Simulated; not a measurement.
**RaGa3 (TiAl3-type structure)**

Level of theory: DFT, PBE, scalar-relativistic, no spin polarisation; plane waves to 600 eV with PAW datasets, 10×10×10 k-mesh, Gaussian smearing of 0.05 eV. The datasets are the program's generated set soft_2.

```cif
data_structure
_symmetry_space_group_name_H-M 'P 1'
_symmetry_Int_Tables_number 1
_cell_length_a 5.3670
_cell_length_b 5.3670
_cell_length_c 5.3670
_cell_angle_alpha 119.909
_cell_angle_beta 119.909
_cell_angle_gamma 90.158
_cell_volume 109.47
loop_
_atom_site_label
_atom_site_type_symbol
_atom_site_fract_x
_atom_site_fract_y
_atom_site_fract_z
_atom_site_occupancy
Ra1 Ra 0.00000 0.00000 0.00000 1
Ga1 Ga 0.50000 0.50000 0.00000 1
Ga2 Ga 0.75000 0.25000 0.50000 1
Ga3 Ga 0.25000 0.75000 0.50000 1
```

This is a trial structure made by placing the elements on a prototype's sites, so it needn't be the stable form.

The cell above was scaled in volume, and shape and atoms were relaxed at each volume within its symmetry. Energies are counted from the cell above.

Cell and atoms are those of this level's equilibrium.

```
V (Å³/atom)  ΔE (meV/atom)  P from the stress (GPa)
     25.861           8.72                     1.96
     26.272           4.50                     1.36
     26.819           1.10                     0.65
     27.367           0.00                     0.01
     27.914           0.93                    -0.55
     28.461           3.68                    -1.06
     29.282          10.86                    -1.72
     30.103          21.20                    -2.28
```

Q: Do the energies and the pressures agree? Compare −ΔE/ΔV between neighbouring points (1 meV/Å³ = 0.1602 GPa) with the mean of their pressures.

A: 
```csv
interval (Å³/atom),−ΔE/ΔV (GPa),mean P (GPa)
25.86 to 26.27,1.6,1.7
26.27 to 26.82,1.0,1.0
26.82 to 27.37,0.3,0.3
27.37 to 27.91,-0.3,-0.3
27.91 to 28.46,-0.8,-0.8
28.46 to 29.28,-1.4,-1.4
29.28 to 30.10,-2.0,-2.0
```
They differ by 0.01 GPa at most.

Q: What do the two routes give for V0, B0 and B0′?

A: A third-order Birch–Murnaghan fit of the energies: V0 = 27.38 Å³/atom, B0 = 30 GPa, B0′ = 4.5. A polynomial of P in ln V, with B = −dP/d ln V at P = 0: V0 = 27.38 Å³/atom, B0 = 30 GPa, B0′ = 4.7.

B0·V0 = 29.8 GPa × 27.38 Å³ = 5.10 eV/atom sets the scale: near the minimum ΔE ≈ ½ B0 V0 x², with x = V/V0 − 1, and a pressure of 0.30 GPa squeezes the volume by about 1 %. At the ends of the curve: x = −5.6 % predicts 7.9 meV/atom and the run gives 8.7; x = +9.9 % predicts 25.2 meV/atom and the run gives 21.2. The lopsidedness is anharmonic: atoms resist being pushed together more than being pulled apart.

Spin–orbit coupling, which matters for such heavy elements, is left out. The run is a metal.

Wall-clock times with 4 atoms in the input, where recorded: PBE fixed-volume relaxation (7 runs), 1.9 to 2.2 min each; PBE single point, 3.9 min. They ran on 2 threads (processor not recorded). This isn't a like-for-like benchmark. The program was a development build.
